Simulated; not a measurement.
The cell whose phonons are given is a generated cell of Al2Au: the first start was made by placing the elements on the sites of a structure type, and the end was not matched to a known phase here, so it may be hypothetical.

Phonons of a relaxed structure of Al$_{2}$Au by density-functional perturbation theory (low response-accuracy setting, no LO–TO term) at Γ and zone-boundary points with q components 0 or ½ of the primitive reciprocal vectors. All values below come from PBE (plane waves to 420 eV, PAW, scalar-relativistic). Γ-centred k-mesh 12×12×8, Fermi–Dirac smearing 0.05 eV. The values are rounded to 5 cm⁻¹; in metals and narrow-gap cells they move by 10 % and more with mesh and smearing.

```
Al2Au
1.0
    3.87721     0.00000     0.00000
    0.00000     3.87721     0.00000
    0.00000     0.00000     6.94887
Al Au
4 2
Direct
  0.00000   0.50000   0.86961
  0.50000   0.00000   0.13039
  0.50000   0.50000   0.50000
  0.00000   0.00000   0.50000
  0.00000   0.50000   0.24005
  0.50000   0.00000   0.75995
```

Space group P4/nmm (No. 129).

```tsv
q	wavenumbers (cm⁻¹; i marks imaginary)
Γ	0 (×3), 65 (×2), 100, 120 (×2), 140 (×2), 180 (×2), 195, 235, 255, 265, 340 (×2)
X (½, 0, 0)	55 (×2), 65 (×2), 80 (×2), 115 (×2), 155 (×2), 225 (×2), 270 (×2), 275 (×2), 290 (×2)
M (½, ½, 0)	45 (×2), 85 (×2), 90 (×2), 125 (×2), 160 (×2), 165 (×2), 230 (×2), 255 (×2), 385 (×2)
Z (0, 0, ½)	45 (×2), 55 (×2), 80, 90, 120 (×2), 140 (×2), 180 (×2), 195, 235, 245, 270, 340 (×2)
```

Task: What do these wavenumbers say about the structure?

Result: No instability shows at these points (nothing beyond 15i cm⁻¹, the threshold used here). Other wavevectors were not sampled, so this does not prove stability.

No spin polarisation in the result.
